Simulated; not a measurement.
A run. Input:

Input:
```yaml
crystal:
  lattice:
    - [2.989362162, 0.0, 0.0]
    - [-1.494681081, 2.5888635734, 0.0]
    - [0.0, 0.0, 42.0]
  periodic: [true, true, false]
  atoms:
    - { symbol: H, position: [0.3333333333, 0.6666666667, 0.4095039923] }
    - { symbol: O, position: [0.3333333333, 0.6666666667, 0.4325720215] }
    - { symbol: Nb, position: [0.6666666667, 0.3333333333, 0.4667590686] }
    - { symbol: N, position: [0.0, 0.0, 0.5] }
    - { symbol: Nb, position: [0.3333333333, 0.6666666667, 0.5332409314] }
    - { symbol: O, position: [0.6666666667, 0.3333333333, 0.5674279785] }
    - { symbol: H, position: [0.6666666667, 0.3333333333, 0.5904960077] }
kpoints:
  mp_grid: { grid: [24, 24, 1] }
hamiltonian:
  xc: r2scan
  dispersion: d4
  pseudopotentials: { kind: paw }
scf:
  occupations: { method: gaussian, width: 0.05 }
relax:
  f_tol: 0.005
  max_steps: 150
output:
  eigenvalues: true
  stress: true
  write_potential: true
  volumetric_format: []
```

Output (shortened):

```
WARN output.stress: scf.convergence.dr2_threshold = 2.5e-8 eV (the default of a walk held to its f_tol) is looser than the 7e-10 eV advised for a printed …
Relaxation: its limit of steps is 150 (relax.max_steps)
Pseudopotentials: kind: paw
Pseudopotential: H, paw, valence charge 1
Pseudopotential: O, paw, valence charge 6
Pseudopotential: Nb, paw, valence charge 13
Pseudopotential: N, paw, valence charge 5
Functional definition: r2SCAN
Crystal: 7 atoms, lattice volume = 325.040 Å³
Basis set: ecut = 500 eV, 8433 PW (Γ), exchange–correlation on 96×96×1280 points (64 copies of the dense FFT grid, shifted against one another)
Bands: 30, of which v1, the nominal top of the filled ones, is band 23 counted from 1 (22 counted from 0)
Symmetry: 12 space group operations
Space group: P-3m1 (ITA 164), of the structure as read, at distance tolerance 6.9e-5 Å
k-points: 61 of 576
PAW frozen core: O, regenerated for the run's functional
PAW frozen core: Nb, regenerated for the run's functional
PAW frozen core: N, regenerated for the run's functional
Initial wavefunctions: pseudopotential atomic-orbital guess
Eigensolver: davidson
Functional: x = r2scan, c = r2scan; τ floored in thin density (d = 2e-4 eV/Å³)
all-band conjugate gradients solve this SCF's bands
SCF 1 converged in 9 iterations: F = -10684.488567 eV  dr2 = 5.57e-8
relax step   1: F+E_penalty+E_count = -10684.48856685 eV  Δ(F+E_penalty+E_count) = +0.000e0 eV  max|allowed force component| = 2.316e-1 eV/Å  Δτ_max = 0.0000 Å  (9 SCF iters, dr2 threshold 6.25e-7 eV, accepted)
density extrapolation: transplant  |δρ|_rms = 3.592e-2 e/Å³  SAD shift = 4.530e-2 e/Å³
Crystal: 7 atoms, lattice volume = 325.040 Å³
Initial density: handed on by an earlier stage of this run
Initial wavefunctions: those handed on with the density
SCF 2 converged in 7 iterations: F = -10684.505469 eV  dr2 = 2.56e-6
relax step   2: F+E_penalty+E_count = -10684.50546920 eV  Δ(F+E_penalty+E_count) = -1.690e-2 eV  max|allowed force component| = 6.716e-2 eV/Å  Δτ_max = 0.0627 Å  (7 SCF iters, dr2 threshold 3.35e-6 eV, accepted)
density extrapolation: transplant  |δρ|_rms = 3.591e-2 e/Å³  SAD shift = 9.921e-3 e/Å³
Crystal: 7 atoms, lattice volume = 325.040 Å³
SCF 3 converged in 7 iterations: F = -10684.507136 eV  dr2 = 9.85e-8
relax step   3: F+E_penalty+E_count = -10684.50713616 eV  Δ(F+E_penalty+E_count) = -1.667e-3 eV  max|allowed force component| = 1.095e-2 eV/Å  Δτ_max = 0.0141 Å  (7 SCF iters, dr2 threshold 2.82e-7 eV, accepted)
density extrapolation: transplant  |δρ|_rms = 3.591e-2 e/Å³  SAD shift = 5.114e-4 e/Å³
Crystal: 7 atoms, lattice volume = 325.040 Å³
SCF 4 converged in 4 iterations: F = -10684.507144 eV  dr2 = 8.23e-9
relax step   4: F+E_penalty+E_count = -10684.50714373 eV  Δ(F+E_penalty+E_count) = -7.565e-6 eV  max|allowed force component| = 4.691e-3 eV/Å  Δτ_max = 0.0007 Å  (4 SCF iters, accepted)
Crystal: 7 atoms, lattice volume = 325.040 Å³
SCF 5 converged in 2 iterations: F = -10684.507144 eV  dr2 = 4.43e-9
WARN: The output density's exchange-correlation potential varies sharply where the density is thin …
SCF converged after 2 iterations
Stability not checked: this state was not tested for a lower state beside it, because too few of the mixer's solves of this state at the end of the SCF gave a …
Free energy (F): -10684.507144 eV
Harris-Foulkes:  -10684.507144 eV  (|F-HF|=2.52e-9)
Internal energy: -10684.502936 eV  (E = F + TS)
E sigma→0 (E₀):  -10684.505040 eV
Entropy (-TS):   -0.004208 eV (-0.601 meV/atom)
Fermi energy:    -2.174262 eV
--- Per-component energies (eV) ---
  E_band       = -997.823793
  E_kinetic    = 1302.310440
  E_local      = -196663.660266  (includes V_loc(G=0)·N_el)
  E_nonlocal   = 382.306911
  E_hartree    = 97518.454307
  E_xc         = -563.326589
  E_vxc        = -793.840270  (∫ρ·V_xc dr)
  E_paw        = -6630.805836  (= ΣΔE_a)
  E_vpaw       = -311.350484  (= ΣTr[D̂ρ^β])
  E_aug_tail   = 0.001244  (compensation charges beyond the density's cutoff)
  E_vtau       = 49.530380  (kinetic-family band-sum trace: ∫τ·v_τ [+ j·A + Jᵃ·Aᵃ] dr)
  E_ewald      = 93971.100332
  E_disp       = -0.405170  (pairwise vdW)
  E_core_change = -0.478308  (= ΣΔE_core)
  E_smearing   = -0.004208  (= −TS)
  E_closure    =  0.000000  (closes the sum)
  Σ components = -10684.507144   (vs F -10684.507144, Δ=0.00e0)
--- Forces (eV/Å), atoms counted from 1 ---
  atom   1  H      0.00000000     0.00000000    -0.00389258
  atom   2  O      0.00000000     0.00000000     0.00474909
  atom   3  Nb     0.00000000     0.00000000    -0.00090689
  atom   4  N      0.00000000     0.00000000     0.00000000
  atom   5  Nb     0.00000000     0.00000000     0.00090689
  atom   6  O      0.00000000     0.00000000    -0.00474909
  atom   7  H      0.00000000     0.00000000     0.00389258
  max |Σ_I F_I| component: 8.67e-19 eV/Å
--- 2D stress c σ (N/m, compression-positive) ---
       -5.308285       0.000000       0.000000
        0.000000      -5.308285       0.000000
        0.000000       0.000000       0.000000
  P = ½ c Tr σ = -5.3083 N/m
  The stress holds the Pulay correction. Without it, at fixed plane waves: P = -5.4192 N/m
  The stress includes an estimate of the error left by incomplete SCF convergence (largest component -0.0004 N/m …
--- Band table (eV; the first three rows and the last of 61) ---
  k-point 0: bands = ["-60.1858", "-60.1402", "-35.9684", "-35.5289", "-35.0327", "-35.0327", "-35.0118", "-35.0118", "-25.8280", "-25.7837", "-19.4262", "-13.3146", "-12.9318", "-9.0964", "-8.5107", "-8.5107", "-8.0072", "-8.0072", "-6.4620", "-6.4620", …
  k-point 1: bands = ["-60.1832", "-60.1379", "-35.9624", "-35.5267", "-35.0523", "-35.0379", "-35.0313", "-35.0148", "-25.8201", "-25.7777", "-19.4160", "-13.2946", "-12.9356", "-9.1257", "-8.5164", "-8.5015", "-8.0112", "-8.0099", "-6.5709", "-6.4897", …
  k-point 2: bands = ["-60.1755", "-60.1312", "-35.9448", "-35.5207", "-35.1095", "-35.0877", "-35.0525", "-35.0239", "-25.7972", "-25.7603", "-19.3866", "-13.2387", "-12.9451", "-9.2068", "-8.5340", "-8.4769", "-8.0256", "-8.0190", "-6.8680", "-6.5653", …
  k-point 60: bands = ["-59.9986", "-59.9986", "-35.8495", "-35.8085", "-35.8085", "-35.6958", "-35.4129", "-35.4129", "-25.4087", "-25.4087", "-18.8496", "-12.7105", "-12.7105", "-9.8125", "-9.7096", "-9.5433", "-9.5433", "-8.4635", "-8.4635", "-8.4361", …
  ° read free of the cell's end (the report's vacuum.weakly_bound_levels)
  band table: 30 of 30 bands, residual norms ≤ 1.0e-3 eV
--- Relaxed structure (4 steps of the walk, 4 accepted, 0 SCFs on fresh bases) ---
  F+E_penalty+E_count = -10684.50714373 eV   max|allowed force component| = 4.691e-3 eV/Å
  cell:  # Å, volume = 325.0401 Å³
    - [2.989362161997706, 0.0, 0.0]
    - [-1.494681080998853, 2.5888635734019863, 0.0]
    - [0.0, 0.0, 42.0]
  atoms:
    - { symbol: H, position: [0.3333333333333333, 0.6666666666666666, 0.41064412821082336] }
    - { symbol: O, position: [0.3333333333333333, 0.6666666666666666, 0.43372126124488836] }
    - { symbol: Nb, position: [0.6666666666666666, 0.3333333333333333, 0.46746817804739765] }
    - { symbol: N, position: [0.0, 0.0, 0.5] }
    - { symbol: Nb, position: [0.3333333333333333, 0.6666666666666666, 0.5325318219526022] }
    - { symbol: O, position: [0.6666666666666666, 0.3333333333333333, 0.5662787387551116] }
    - { symbol: H, position: [0.6666666666666666, 0.3333333333333333, 0.5893558717891766] }
```

Cost: very roughly 4 core-minutes on shared cores.

This run is a variant of the relaxed cell: strain +2 % along x, +2 % along y, atoms relaxed.

The layer was typed in or built on a layer type; whether it exists free-standing was not checked. The strained cell keeps its size and symmetry.

Potentials: the later of the program's two PAW sets.

The program is a plane-wave DFT code.
